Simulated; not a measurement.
RaI₂ in the fluorite structure

The computed numbers are results of PBE, scalar-relativistic (no spin polarisation) in a plane-wave PAW code at 600 eV, 8×8×8 k-mesh, Gaussian smearing of 0.05 eV; PAW files: the program's generated set soft_2.

```
Ra I
1.0
     0.00000    4.25908    4.25908
     4.25908    0.00000    4.25908
     4.25908    4.25908    0.00000
Ra I
1 2
Direct
  0.00000 0.00000 0.00000
  0.25000 0.25000 0.25000
  0.75000 0.75000 0.75000
```

The cell came from substitution into a structure type; whether the compound takes it is for experiment to say.

The cell above was scaled in volume, its shape and atoms being fixed by the lattice's symmetry. Energies are counted from the cell above.

```csv
V (Å³/atom),ΔE (meV/atom),P from the stress (GPa)
48.673,9.72,1.16
49.445,5.00,0.81
50.476,1.21,0.38
51.506,0.00,0.00
52.536,1.09,-0.34
53.566,4.24,-0.64
55.111,12.36,-1.03
56.656,23.96,-1.36
```

Q: Do the energies and the pressures agree? Compare −ΔE/ΔV between neighbouring points (1 meV/Å³ = 0.1602 GPa) with the mean of their pressures.

A: 
```csv
interval (Å³/atom),−ΔE/ΔV (GPa),mean P (GPa)
48.67 to 49.45,1.0,1.0
49.45 to 50.48,0.6,0.6
50.48 to 51.51,0.2,0.2
51.51 to 52.54,-0.2,-0.2
52.54 to 53.57,-0.5,-0.5
53.57 to 55.11,-0.8,-0.8
55.11 to 56.66,-1.2,-1.2
```
They differ by 0.01 GPa at most.

Q: What do the two routes give for V0, B0 and B0′?

A: A third-order Birch–Murnaghan fit of the energies: V0 = 51.51 Å³/atom, B0 = 17.9 GPa, B0′ = 4.6. A polynomial of P in ln V, with B = −dP/d ln V at P = 0: V0 = 51.51 Å³/atom, B0 = 17.9 GPa, B0′ = 4.6.

B0·V0 = 17.9 GPa × 51.51 Å³ = 5.75 eV/atom sets the scale: near the minimum ΔE ≈ ½ B0 V0 x², with x = V/V0 − 1, and a pressure of 0.18 GPa squeezes the volume by about 1 %. At the ends of the curve: x = −5.5 % predicts 8.7 meV/atom and the run gives 9.7; x = +10.0 % predicts 28.7 meV/atom and the run gives 24.0. Compression costs more and expansion less than the parabola says, since the crystal stiffens as it shrinks; B0′ measures that.

 Scalar-relativistic only: spin–orbit splittings of the heavy atoms' levels are missing.

Cost: 8 of the runs behind this (PBE single point; inputs of 3 atoms) took 17 to 57 s of wall time each (median 18 s), on 2 threads (processor not recorded). The program was a development build.
